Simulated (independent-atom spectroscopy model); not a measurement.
## Ion backscattering of DySbTe₃

Material: DySbTe₃, density 6.437 g/cm³ (from a DFT-relaxed cell). Calculated for a thin film: kinematic factor at the mean atomic weight, Rutherford cross section in the laboratory frame with L'Ecuyer screening, area = atoms × cross section. Energy loss, isotope splitting and nuclear resonances are left out, resolution is ideal, and atoms about as light as the ion give no peak.

Conditions: 0.3 MeV ¹H ions, scattering angle 160°.

| energy (keV) | assignment | relative intensity | kinematic factor | cross section (b/sr) |
| --- | --- | --- | --- | --- |
| 290.5 | Sb | 32.1 | 0.9684 | 38.6 |
| 291.0 | Te | 100.0 | 0.9698 | 40.1 |
| 292.9 | Dy | 53.0 | 0.9762 | 63.8 |

Task: How do the shares of the listed intensity compare with the atomic fractions?

Result: Te: 54.0 % of the intensity, 60.0 % of the atoms; Dy: 28.7 % of the intensity, 20.0 % of the atoms; Sb: 17.3 % of the intensity, 20.0 % of the atoms. The Rutherford cross section grows roughly as Z².
